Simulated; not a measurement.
Li₃LaSb₂ (P-3m1) under strain

A 6-atom cell of Li₃LaSb₂ (P-3m1) from a materials database, relaxed with r2SCAN in a PAW code. The symmetry is P-3m1 (No. 164, trigonal); conventional cell a = 4.640 Å, c = 7.481 Å, 23.25 Å³ an atom. Around Li lie 6 Li at 2.88 Å and 6 Sb at 3.23 Å; around Li lie 4 Sb at 2.78–2.86 Å and 3 Li at 2.88 Å; around La lie 6 Sb at 3.30 Å; around Sb lie 7 Li at 2.78–3.23 Å and 3 La at 3.30 Å.

The axes x, y and z are those of this cell:
```yaml
crystal:
  lattice:
    - [4.64017, 0.00000, 0.00000]
    - [-2.32008, 4.01850, 0.00000]
    - [0.00000, 0.00000, 7.48093]
  atoms:
    - { symbol: Li, position: [0.00000, 0.00000, 0.50000] }
    - { symbol: Li, position: [0.66667, 0.33333, 0.35868] }
    - { symbol: Li, position: [0.33333, 0.66667, 0.64132] }
    - { symbol: La, position: [0.00000, 0.00000, 0.00000] }
    - { symbol: Sb, position: [0.33333, 0.66667, 0.25862] }
    - { symbol: Sb, position: [0.66667, 0.33333, 0.74138] }
```

Unstrained: r2SCAN gives an indirect gap of 0.457 eV, from Γ to L; the least direct gap is 1.022 eV at L. With HSE06 the valence top lies at Γ and the conduction bottom at L, 0.438 eV higher; the smallest vertical gap, at L, is 1.145 eV. Meshes: r2SCAN 6×6×4, HSE06 6×6×2. Strains are changes of length per length. After each strain the atoms were relaxed again with r2SCAN within the symmetry that the strain leaves, so tilts or polar shifts that break it weren't tested; points keep the names that they have in the unstrained zone. Calculated for a static, non-magnetic cell.

Changes of the least gap in eV (an overlap counts as a negative gap):

| strain | volume change (%) | space group | r2SCAN | HSE06 | energy rise, r2SCAN (meV/atom) |
| --- | --- | --- | --- | --- | --- |
| isotropic -2.14 % on every length | -6.3 | P-3m1 | -0.139 | -0.154 | 13.8 |
| uniaxial +2.01 % along z | +2.0 | P-3m1 | +0.068 | +0.077 | 2.5 |
| uniaxial +4.95 % along y | +4.9 | C2/m | +0.050 | +0.047 | 14.9 |

Isotropic -2.14 % on every length. HSE06: the gap goes from 0.438 to 0.284 eV (-0.154 eV); with r2SCAN the top three valence levels at Γ, grouped 1+2 from the top over 132 meV, become 1+2 over 146 meV. Stress change with r2SCAN, compression positive: xx +3.20, yy +3.20, zz +3.20 GPa. For HSE06, dE_g/d ln V = 2.4 eV over this step.

Uniaxial +2.01 % along z, other directions held. HSE06: the gap goes from 0.438 to 0.515 eV (+0.077 eV); with r2SCAN the top three valence levels at Γ, grouped 1+2 from the top over 132 meV, become 1+2 over 33 meV. Stress change with r2SCAN, compression positive: xx -0.35, yy -0.35, zz -1.74 GPa.

Uniaxial +4.95 % along y, other directions held. HSE06: the gap goes from 0.438 to 0.485 eV (+0.047 eV); the L points, equivalent before, split by 24 meV, and the conduction bottom lies at those like (0, 1/2, 1/2); with r2SCAN the top three valence levels at Γ, grouped 1+2 from the top over 132 meV, become 1+1+1 over 300 meV. Stress change with r2SCAN, compression positive: xx -0.77, yy -3.91, zz -0.78, yz -0.62 GPa.

Spin-orbit coupling is left out, which matters wherever the heavy atoms make up the band edges.

The meshes of the hybrids are coarse, so their gaps aren't converged to the digits shown.

The splittings at Γ are without spin-orbit coupling, which regroups them where it is of like size or larger.

Wall time of the runs with 6 atoms in the input: r2SCAN single point (4 runs), 4.3 to 8.3 s each; HSE06 single point (4 runs), 89 s to 2.3 min each. They ran on 4 threads of Arm Neoverse V2. Launch command: `dft run input.yaml --threads 4 --pin off --max-ram 4608MiB --backend cpu --events-out ev --progress --plain --runs-dir out`. This isn't a like-for-like benchmark. The hosts were shared, and the program was a development build.
